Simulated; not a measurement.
AlN:
```xyz
8
Lattice="5.2939 0.0000 0.0000 0.0000 5.2939 0.0000 0.0000 0.0000 3.1087" Properties=species:S:1:pos:R:3 pbc="T T T"
Al     1.7092     3.5847     0.0000
Al     3.5847     1.7092     0.0000
Al     4.3561     4.3561     1.5544
Al     0.9378     0.9378     1.5544
N      1.6691     1.6691     0.0000
N      3.6247     3.6247     0.0000
N      0.9778     4.3161     1.5544
N      4.3161     0.9778     1.5544
```

Cartesian axes are those of the cell as given.

### Question
Give the high-frequency dielectric tensor and the Born effective charge tensors of the independent atoms from DFPT, plane-wave PAW PBEsol.

### Answer

ε∞:
```
4.47  0.00  0.00
0.00  4.47  0.00
0.00  0.00  4.35
```
Z* of atom 1 (Al), rows: field, columns: displacement, in e:
```
 2.57  -0.19   0.00
-0.19   2.57   0.00
 0.00   0.00   2.51
```
Z* of atom 5 (N), rows: field, columns: displacement, in e:
```
-2.57  -0.26   0.00
-0.26  -2.57   0.00
 0.00   0.00  -2.51
```

Space group P4_2/mnm. The start of the workflow was typed in or built on a structure type; neither database checked (COD, Materials Project) lists it. It is not the phase usual at ambient conditions (space group No. 186, 216). The cell was relaxed with PBEsol under the symmetry of its start; whether a distortion lowers the energy is not shown.

Potentials: the earlier of the program's two PAW sets. The files were generated under PBE; for other functionals the program regenerates the frozen cores, and for LDA and PBEsol the local potential too.
